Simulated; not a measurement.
A starting guess for ZnSnN$_{2}$ in a hypothetical layered rock-salt-type cell (the known compound has a wurtzite-derived structure):

```xyz
4
Lattice="1.5734 0.9084 5.2097 -1.5734 0.9084 5.2097 0.0000 -1.8168 5.2097" Properties=species:S:1:pos:R:3 pbc="T T T"
Zn     0.0000     0.0000     0.0000
Sn     0.0000     0.0000     7.8145
N      0.0000     0.0000    11.8550
N      0.0000     0.0000     3.7740
```

Problem. What pressure and largest force component does PBE (plane waves, PAW) find here?

Solution. 10.7 GPa and 1.46 eV/Å.

Problem. Cell and atoms are relaxed under the start's symmetry. What changes?

Solution. The volume grows by 3.6 % and the energy changes by -42 meV/atom; space group R-3m. Structure at the end of this first relaxation, on a 9×9×9 k-mesh:
```xyz
4
Lattice="1.6013 0.9245 5.2122 -1.6013 0.9245 5.2122 0.0000 -1.8490 5.2122" Properties=species:S:1:pos:R:3 pbc="T T T"
Zn     0.0000     0.0000     0.0000
Sn     0.0000     0.0000     7.8182
N      0.0000     0.0000    11.7810
N      0.0000     0.0000     3.8555
```

The start of the workflow was typed in or built on a structure type; neither database checked (COD, Materials Project) lists it. It is not the known phase of ZnSnN$_{2}$, in which the metals are tetrahedrally coordinated. Symmetry was held in the PBE relaxation; whether a distortion lowers the energy is not shown. Scalar-relativistic: spin–orbit coupling is off unless named, which matters more the heavier the elements.

Potentials: the earlier of the program's two PAW sets.
